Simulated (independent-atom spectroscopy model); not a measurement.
**Electron backscattering and penetration of Ba₂VSi₂O₈**

Material: Ba₂VSi₂O₈, density 4.443 g/cm³ (from a DFT-relaxed cell). Monte Carlo simulation with 6000 electron tracks, free-atom Dirac elastic cross sections and the Joy-Luo stopping power; no straggling, secondaries or channelling.

Input settings:

```yaml
task: "sem"
elements: ["Ba", "V", "Si", "O"]
counts: [2, 1, 2, 8]
density: 4.443   # g/cm^3
beam_energy: [3, 7, 25]   # keV
tilt: 45   # deg
```

Beam tilt 45° from the normal.

```
beam (keV)  backscatter coefficient  mean exit energy / beam energy  depth holding 99 % of tracks (nm)  median deposition depth (nm)  radius holding 90 % of exits (nm)
         3                     0.37                            0.70                                 94                            25                                 56
         7                     0.39                            0.72                                350                            97                                220
        25                     0.40                            0.74                               2800                           820                               1700
```

Run: 1.1 s of CPU time on 1 thread of Intel(R) Xeon(R) Processor @ 2.60GHz (shared host), peak memory 0.87 GiB.
